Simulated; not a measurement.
A starting guess for In2O3:

```xyz
40
Lattice="-5.0585 5.0585 5.0585 5.0585 -5.0585 5.0585 5.0585 5.0585 -5.0585" Properties=species:S:1:pos:R:3 pbc="T T T"
In     2.5293     2.5293     2.5293
In    -2.5293     2.5293     2.5293
In     2.5293    -2.5293     2.5293
In     2.5293     2.5293    -2.5293
In     4.7176     0.0000     2.5293
In     0.3409     0.0000     7.5878
In     2.5293     4.7176     0.0000
In     7.5878     0.3409     0.0000
In     0.0000     2.5293     4.7176
In     0.0000     7.5878     0.3409
In     0.3409     5.0585     2.5293
In     4.7176     5.0585    -2.5293
In     2.5293     0.3409     5.0585
In    -2.5293     4.7176     5.0585
In     5.0585     2.5293     0.3409
In     5.0585    -2.5293     4.7176
O      3.9578     1.5762     3.8404
O      6.1592     3.4823     3.8404
O     -1.1007     3.4823     6.2766
O      1.1007     1.5762     6.2766
O      3.8404     3.9578     1.5762
O      3.8404     6.1592     3.4823
O      6.2766    -1.1007     3.4823
O      6.2766     1.1007     1.5762
O      1.5762     3.8404     3.9578
O      3.4823     3.8404     6.1592
O      3.4823     6.2766    -1.1007
O      1.5762     6.2766     1.1007
O      1.1007     3.4823     1.2181
O     -1.1007     1.5762     1.2181
O      6.1592     1.5762    -1.2181
O      3.9578     3.4823    -1.2181
O      1.2181     1.1007     3.4823
O      1.2181    -1.1007     1.5762
O     -1.2181     6.1592     1.5762
O     -1.2181     3.9578     3.4823
O      3.4823     1.2181     1.1007
O      1.5762     1.2181    -1.1007
O      1.5762    -1.2181     6.1592
O      3.4823    -1.2181     3.9578
```

What pressure and largest force component does the unnamed program at the PBEsol level (PAW) find here?

1.8 GPa and 0.26 eV/Å.

Cell and atoms are relaxed under the start's symmetry. What changes?

The volume grows by 1.3 % and the energy changes by -4 meV/atom; space group Ia-3. Structure at the end of this relaxation, on a 4×4×4 k-mesh:
```xyz
40
Lattice="-5.0810 5.0810 5.0810 5.0810 -5.0810 5.0810 5.0810 5.0810 -5.0810" Properties=species:S:1:pos:R:3 pbc="T T T"
In     2.5405     2.5405     2.5405
In    -2.5405     2.5405     2.5405
In     2.5405    -2.5405     2.5405
In     2.5405     2.5405    -2.5405
In     4.7356     0.0000     2.5405
In     0.3454     0.0000     7.6215
In     2.5405     4.7356     0.0000
In     7.6215     0.3454     0.0000
In     0.0000     2.5405     4.7356
In     0.0000     7.6215     0.3454
In     0.3454     5.0810     2.5405
In     4.7356     5.0810    -2.5405
In     2.5405     0.3454     5.0810
In    -2.5405     4.7356     5.0810
In     5.0810     2.5405     0.3454
In     5.0810    -2.5405     4.7356
O      3.9632     1.5703     3.8835
O      6.1988     3.5107     3.8835
O     -1.1178     3.5107     6.2785
O      1.1178     1.5703     6.2785
O      3.8835     3.9632     1.5703
O      3.8835     6.1988     3.5107
O      6.2785    -1.1178     3.5107
O      6.2785     1.1178     1.5703
O      1.5703     3.8835     3.9632
O      3.5107     3.8835     6.1988
O      3.5107     6.2785    -1.1178
O      1.5703     6.2785     1.1178
O      1.1178     3.5107     1.1975
O     -1.1178     1.5703     1.1975
O      6.1988     1.5703    -1.1975
O      3.9632     3.5107    -1.1975
O      1.1975     1.1178     3.5107
O      1.1975    -1.1178     1.5703
O     -1.1975     6.1988     1.5703
O     -1.1975     3.9632     3.5107
O      3.5107     1.1975     1.1178
O      1.5703     1.1975    -1.1178
O      1.5703    -1.1975     6.1988
O      3.5107    -1.1975     3.9632
```

The PBEsol relaxation kept the symmetry of its start.

Potentials: the later of the program's two PAW sets.
